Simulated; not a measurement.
F (C2/c), relaxed with PBE (plane waves, PAW): a = 6.1001 Å, b = 3.7519 Å, c = 6.8825 Å, α = γ = 90.00°, β = 93.04°.

```
Property  Value
--------  -----
gap (eV)   3.13
```

Question: The same phase is relaxed and computed with r²SCAN in the same code. What are the cell and these values now?

Answer: a = 5.098 Å, b = 3.393 Å, c = 6.586 Å, α = 90.00°, β = 90.57°, γ = 90.00°.

- gap (eV): 3.97

Gas or liquid at ambient conditions: F, C2/c (F on 8f). Weakly bound layers, chains or molecules computed without a dispersion correction, so cells and soft constants are ill determined: F, C2/c (F on 8f) with PBE; F, C2/c (F on 8f) with r²SCAN. All cells were relaxed under the symmetry of their starts (and spin orders); stability against distortions was not tested throughout.

Potentials: the later of the program's two PAW sets.

The program is a plane-wave DFT code.
